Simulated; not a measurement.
An elastic tensor (GPa, Voigt order, standard axes) from plane-wave PAW PBEsol:

```csv
,1,2,3,4,5,6
1,170,16.5,16.5,0.0,0.0,0.0
2,16.5,170,16.5,0.0,0.0,0.0
3,16.5,16.5,170,0.0,0.0,0.0
4,0.0,0.0,0.0,25.9,0.0,0.0
5,0.0,0.0,0.0,0.0,25.9,0.0
6,0.0,0.0,0.0,0.0,0.0,25.9
```

Question: Which of these materials gives this?
A. RbH, rock salt
B. LuSb, rock salt
C. ScAu, CsCl type

Answer: B, LuSb, rock salt

Space group Fm-3m (rock salt). The first step of the workflow began from a Materials Project structure, measured or hypothetical; the Crystallography Open Database copy checked does not list it. Its standing as an ambient phase is unchecked. Symmetry was held in the PBEsol relaxation; of distortions, only those at the zone centre were tested. As this level gives no gap, shear constants depend on the k-mesh and smearing (Fermi–Dirac, 0.1 eV here). Scalar-relativistic: spin–orbit coupling is off unless named, which matters more the heavier the elements.

Potentials: the later of the program's two PAW sets.
